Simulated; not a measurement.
A starting guess for CaB₆:

```
CELL_PARAMETERS angstrom
      4.14500     0.00000     0.00000
      0.00000     4.14500     0.00000
      0.00000     0.00000     4.14500
ATOMIC_POSITIONS crystal
  Ca 0.50000 0.50000 0.50000
  B  0.00000 0.00000 0.29300
  B  0.00000 0.00000 0.70700
  B  0.29300 0.00000 0.00000
  B  0.70700 0.00000 0.00000
  B  0.00000 0.29300 0.00000
  B  0.00000 0.70700 0.00000
```

Task: What pressure and largest force component does PBEsol (plane waves, PAW) find here?

Result: 0.0 GPa and 1.34 eV/Å.

Task: Cell and atoms are relaxed under the start's symmetry. What changes?

Result: The volume shrinks by 1.3 % and the energy changes by -14 meV/atom; space group Pm-3m. Structure at the end of this first relaxation, on a coarse k-mesh:
```
CELL_PARAMETERS angstrom
      4.12656     0.00000     0.00000
      0.00000     4.12656     0.00000
      0.00000     0.00000     4.12656
ATOMIC_POSITIONS crystal
  Ca 0.50000 0.50000 0.50000
  B  0.00000 0.00000 0.29849
  B  0.00000 0.00000 0.70151
  B  0.29849 0.00000 0.00000
  B  0.70151 0.00000 0.00000
  B  0.00000 0.29849 0.00000
  B  0.00000 0.70151 0.00000
```

The PBEsol relaxation kept the symmetry of its start.

Potentials: the later of the program's two PAW sets.
